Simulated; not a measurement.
A generated cell, not matched to a known phase here, of KPbF3: Pnma (No. 62), oP20, AFLOW prototype AB3C_oP20_62_c_cd_a (as in CaTiO3); a = 6.674 Å, b = 9.119 Å, c = 6.407 Å, α = β = γ = 90.00°; K 4c (0.058, 0.750, 0.479); Pb 4a (0.000, 0.000, 0.000); F 4c (0.063, 0.250, 0.128); F 8d (0.203, 0.069, 0.699). All values below come from r2SCAN (plane waves to 500 eV, PAW, scalar-relativistic). Element references, the lowest calculated here: K (C2/m, a slightly distorted body-centred cubic cell), Pb (Fm-3m), F (R-3m, a generated molecular cell); gases are represented by their molecular solids.

Q: What formation energy of this Pnma form of KPbF3 from the elements does r2SCAN give?

A: -2.66 eV/atom.

A lower structure of this composition may exist.

Static energies, no anion corrections, no zero-point energy. Values are rounded to 0.01 eV/atom. Not shown to be the ambient phase of their composition (a lower form may be missing, and a cell relaxed within its start's symmetry can be a saddle point): KPbF3 (Pnma). Spin-orbit coupling is missing from these energies, which matters for elements this heavy. The compounds carry no spin polarisation.
